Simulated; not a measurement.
Input:

Input:
```yaml
crystal:
  lattice:
    - [3.576865516, 0.0, 0.0]
    - [-1.788432758, 3.0976564028, 0.0]
    - [0.0, 0.0, 6.4426286533]
  atoms:
    - { symbol: Pt, position: [0.0, 0.0, 0.0] }
    - { symbol: S, position: [0.3333333333, 0.6666666667, 0.1905066902] }
    - { symbol: S, position: [0.6666666667, 0.3333333333, 0.8094933098] }
kpoints:
  mp_grid: { grid: [9, 9, 5] }
basis: { xc_grid: 2 }
hamiltonian:
  xc: pbe
  pseudopotentials: { kind: paw }
scf:
  occupations: { method: gaussian, width: 0.01 }
relax:
  f_tol: 0.01
  max_steps: 60
  cell: { stress_tol: 0.008 }
output: { eigenvalues: true }
```

Output (shortened):

```
Pseudopotential: Pt, paw, valence charge 18
Pseudopotential: S, paw, valence charge 6
Functional definition: PBE
Crystal: 3 atoms, lattice volume = 71.384 Å³
Basis set: ecut = 420 eV, 1359 PW (Γ), exchange–correlation on 48×48×90 points (8 copies of the dense FFT grid, shifted against one another)
Bands: 19, of which v1, the nominal top of the filled ones, is band 15 counted from 1 (14 counted from 0)
Symmetry: 12 space group operations
Space group: P-3m1 (ITA 164), of the structure as read, at distance tolerance 4.1e-5 Å
k-points: 50 of 405
SCF 1 converged in 7 iterations: F = -14328.259819 eV  dr2 = 1.81e-8
relax step   1: F+E_penalty+E_count = -14328.25981884 eV  Δ(F+E_penalty+E_count) = +0.000e0 eV  max|allowed force component| = 5.057e-4 eV/Å  Δτ_max = 0.0000 Å  P = +0.005 GPa  Ω = 71.384 Å³  (7 SCF iters, dr2 threshold 1.00e-7 eV, accepted)
Crystal: 3 atoms, lattice volume = 71.402 Å³
Basis set: ecut = 420 eV, 1371 PW (Γ), exchange–correlation on 48×48×90 points (8 copies of the dense FFT grid, shifted against one another)
SCF 2 converged in 5 iterations: F = -14328.259818 eV  dr2 = 7.02e-11
relax step   2: F+E_penalty+E_count = -14328.25981785 eV  Δ(F+E_penalty+E_count) = +9.867e-7 eV  max|allowed force component| = 2.848e-4 eV/Å  Δτ_max = 0.0003 Å  P = +0.003 GPa  Ω = 71.402 Å³  energy of the carried Pulay correction = -2.463e-6 eV  (5 SCF …
Crystal: 3 atoms, lattice volume = 71.643 Å³
SCF 3 converged in 7 iterations: F = -14328.259797 eV  dr2 = 2.26e-11
relax step   3: F+E_penalty+E_count = -14328.25979652 eV  Δ(F+E_penalty+E_count) = +2.133e-5 eV  max|allowed force component| = 2.525e-3 eV/Å  Δτ_max = 0.0040 Å  P = -0.006 GPa  Ω = 71.643 Å³  energy of the carried Pulay correction = -3.560e-5 eV  (7 SCF …
Crystal: 3 atoms, lattice volume = 71.851 Å³
SCF 4 converged in 7 iterations: F = -14328.259772 eV  dr2 = 1.91e-11
relax step   4: F+E_penalty+E_count = -14328.25977217 eV  Δ(F+E_penalty+E_count) = +2.435e-5 eV  max|allowed force component| = 1.025e-3 eV/Å  Δτ_max = 0.0036 Å  P = -0.002 GPa  Ω = 71.851 Å³  energy of the carried Pulay correction = -6.409e-5 eV  (7 SCF …
Crystal: 3 atoms, lattice volume = 71.879 Å³
SCF 5 converged in 7 iterations: F = -14328.259768 eV  dr2 = 5.99e-13
relax step   5: F+E_penalty+E_count = -14328.25976839 eV  Δ(F+E_penalty+E_count) = +3.782e-6 eV  max|allowed force component| = 2.212e-4 eV/Å  Δτ_max = 0.0005 Å  P = -0.001 GPa  Ω = 71.879 Å³  energy of the carried Pulay correction = -6.803e-5 eV  (7 SCF iters, accepted)
Crystal: 3 atoms, lattice volume = 71.879 Å³
SCF 6 converged in 6 iterations: F = -14328.259838 eV  dr2 = 1.81e-13
relax step   6: F+E_penalty+E_count = -14328.25983764 eV  Δ(F+E_penalty+E_count) = -6.925e-5 eV  max|allowed force component| = 2.310e-4 eV/Å  Δτ_max = 0.0000 Å  P = -0.001 GPa  Ω = 71.879 Å³  stress off target by 1.31e-3 GPa  SCF on the basis re-selected at …
SCF converged after 6 iterations
Stability not checked: this state was not tested for a lower state beside it, because too few of the mixer's solves of this state at the end of the SCF gave a …
Free energy (F): -14328.259838 eV
Harris-Foulkes:  -14328.259838 eV  (|F-HF|=5.46e-12)
Internal energy: -14328.259838 eV  (E = F + TS)
E sigma→0 (E₀):  -14328.259838 eV
Fermi energy:    7.076705 eV
--- Per-component energies (eV) ---
  E_band       = -430.344214
  E_kinetic    = 848.594411
  E_local      = -4328.541185  (includes V_loc(G=0)·N_el)
  E_nonlocal   = 255.099566
  E_hartree    = 1784.357926
  E_xc         = -455.231007
  E_vxc        = -476.672971  (∫ρ·V_xc dr)
  E_paw        = -10653.781104  (= ΣΔE_a)
  E_vpaw       = -297.540084  (= ΣTr[D̂ρ^β])
  E_aug_tail   = 0.000191  (compensation charges beyond the density's cutoff)
  E_ewald      = -1778.758636
  E_smearing   =  0.000000  (= −TS)
  E_closure    =  0.000000  (closes the sum)
  Σ components = -14328.259838   (vs F -14328.259838, Δ=0.00e0)
--- Forces (eV/Å), atoms counted from 1 ---
  atom   1  Pt     0.00000000     0.00000000     0.00000000
  atom   2  S      0.00000000     0.00000000    -0.00023102
  atom   3  S      0.00000000     0.00000000     0.00023102
  max |Σ_I F_I| component: 4.63e-18 eV/Å
--- Stress (GPa, compression-positive) ---
       -0.001027       0.000000       0.000000
        0.000000      -0.001027       0.000000
        0.000000       0.000000      -0.001315
  P = ⅓ Tr σ = -0.0011 GPa (-0.011 kbar)
--- Band table (eV; the first three rows and the last of 50) ---
  k-point 0: bands = ["-92.3106", "-46.5355", "-46.5355", "-46.4262", "-7.7933", "-5.5323", "0.6735", "0.6735", "0.9489", "3.3548", "3.3548", "5.2915", "5.9018", "5.9117", "5.9117", "9.3680", "9.3680", "11.6172", "12.2347"]
  k-point 1: bands = ["-92.3106", "-46.5355", "-46.5355", "-46.4262", "-7.7857", "-5.5523", "0.6738", "0.6738", "1.0185", "3.3545", "3.3545", "5.2739", "5.7639", "5.9075", "5.9075", "9.3800", "9.3800", "11.8808", "12.3350"]
  k-point 2: bands = ["-92.3106", "-46.5355", "-46.5355", "-46.4262", "-7.7733", "-5.5846", "0.6743", "0.6743", "1.1369", "3.3540", "3.3540", "5.2156", "5.5770", "5.9008", "5.9008", "9.3996", "9.3996", "12.1467", "12.9025"]
  k-point 49: bands = ["-92.3102", "-46.5493", "-46.5493", "-46.4234", "-5.9001", "-5.9001", "0.8765", "1.0951", "1.0951", "2.7951", "2.7951", "3.7453", "3.9357", "5.4430", "5.4430", "8.4412", "8.4412", "13.2545", "14.7060"]
--- Relaxed structure (5 steps of the walk, 5 accepted, 1 SCFs on fresh bases) ---
  F+E_penalty+E_count = -14328.25983764 eV   max|allowed force component| = 2.310e-4 eV/Å   (the final SCF, on the basis selected at the relaxed cell)
  cell:  # Å, volume = 71.8792 Å³
    - [3.5766213996464207, 0.0, 3.2144763357478686e-18]
    - [-1.7883106998232103, 3.0974449918128557, -1.607238167873925e-18]
    - [5.789895441505314e-18, 0.0, 6.4882322215487465]
  atoms:
    - { symbol: Pt, position: [0.0, 0.0, 0.0] }
    - { symbol: S, position: [0.3333333333333333, 0.6666666666666666, 0.18920591480882362] }
    - { symbol: S, position: [0.6666666666666667, 0.3333333333333333, 0.8107940851911767] }
```

Cost: about 22 core-seconds (a rough figure) on shared cores.

The PBE relaxation kept the symmetry of its start. The run is not spin-polarised. A crystal of weakly bound layers computed without a dispersion correction: the cell and the soft elastic constants depend strongly on that. Scalar-relativistic: spin–orbit coupling is off unless named, which matters more the heavier the elements.

Potentials: the later of the program's two PAW sets.

The program is a plane-wave DFT code.
